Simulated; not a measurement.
Given:

SnO2:
Space group P4₂/mnm (No. 136); a = b = 4.7692 Å, c = 3.2120 Å, α = β = γ = 90.00°

```csv
atom,site,symmetry,x,y,z
Sn,2a,m.mm,0.0000,0.0000,0.0000
O,4f,m.2m,0.3063,0.3063,0.0000
```

This is the PBEsol-relaxed structure.

### Question
All from plane-wave PAW PBEsol, unless another level is named. Predict the electronic dielectric constant ε∞ (DFPT).

### Answer
4.59 (xx = yy), 4.90 (zz).

### Question
What about the Born charges (a third of the trace)?

### Answer
Sn +4.28, O -2.14 e.

Space group P4_2/mnm (rutile). The PBEsol relaxation kept the symmetry of its start. Spin–orbit coupling is left out wherever it is not named.

Potentials: the later of the program's two PAW sets.
